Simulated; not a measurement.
Total density of states per atom from r²SCAN in a plane-wave PAW code, in 0.25 eV bins, energy from the Fermi level:

| E (eV) | states/eV/atom |
|---|---|
| -7.85 | 0.05 |
| -7.60 | 0.06 |
| -7.35 | 0.07 |
| -7.10 | 0.09 |
| -6.85 | 0.11 |
| -6.60 | 0.13 |
| -6.35 | 0.17 |
| -6.10 | 0.34 |
| -5.85 | 0.55 |
| -5.60 | 0.48 |
| -5.35 | 0.50 |
| -5.10 | 0.83 |
| -4.85 | 1.43 |
| -4.60 | 1.51 |
| -4.35 | 1.53 |
| -4.10 | 1.39 |
| -3.85 | 1.41 |
| -3.60 | 1.78 |
| -3.35 | 4.94 |
| -3.10 | 2.09 |
| -2.85 | 1.53 |
| -2.60 | 1.44 |
| -2.35 | 1.54 |
| -2.10 | 1.26 |
| -1.85 | 1.86 |
| -1.60 | 2.40 |
| -1.35 | 1.58 |
| -1.10 | 1.59 |
| -0.85 | 1.36 |
| -0.60 | 1.17 |
| -0.35 | 0.85 |
| -0.10 | 1.01 |
| 0.15 | 0.83 |
| 0.40 | 0.60 |
| 0.65 | 0.50 |
| 0.90 | 0.56 |
| 1.15 | 0.64 |
| 1.40 | 0.44 |
| 1.65 | 0.22 |
| 1.90 | 0.05 |
| 2.15 | 0.03 |
| 2.40 | 0.02 |
| 2.65 | 0.02 |
| 2.90 | 0.11 |
| 3.15 | 1.12 |
| 3.40 | 1.36 |
| 3.65 | 3.24 |
| 3.90 | 4.50 |
| 4.15 | 1.28 |
| 4.40 | 0.81 |
| 4.65 | 0.74 |

Which of these materials gives this?
A) YN, rock salt
B) Zr3Tl, Cu3Au type
C) GdIr3, Cu3Au type
D) PrSn3, Cu3Au type

C, GdIr3, Cu3Au type. Within 0.5 eV of the Fermi level: Ir 5d 75 %, Gd 5d 11 %, Gd 6s 5 %. Projections are on Löwdin-orthogonalised atomic valence shells; empty p or d shells of many metals are not among them.

Space group Pm-3m (Cu3Au type). The workflow started from a Materials Project entry (that database holds measured and hypothetical structures alike); the Crystallography Open Database copy checked does not list it. With Gd and Ir taken as one species the cell has the higher symmetry Fm-3m, so it may be an ordered model of a mixed-site phase. Its standing as an ambient phase is unchecked. The r²SCAN relaxation kept the symmetry of its start; its stability against distortions is not shown here. The final state is ferromagnetic, and not the lowest found: of 4 collinear starts compared on coarse meshes, an antiferromagnetic one in a doubled cell, q = (1 1 1)/2, came out slightly lower in energy. The 4f shell is in the valence, and the state reached may lie above the lowest one. Other orbital occupations within this spin state were not tried. No Hubbard U is applied. Scalar-relativistic: spin–orbit coupling is off unless named, which matters more the heavier the elements.

Potentials: the later of the program's two PAW sets.
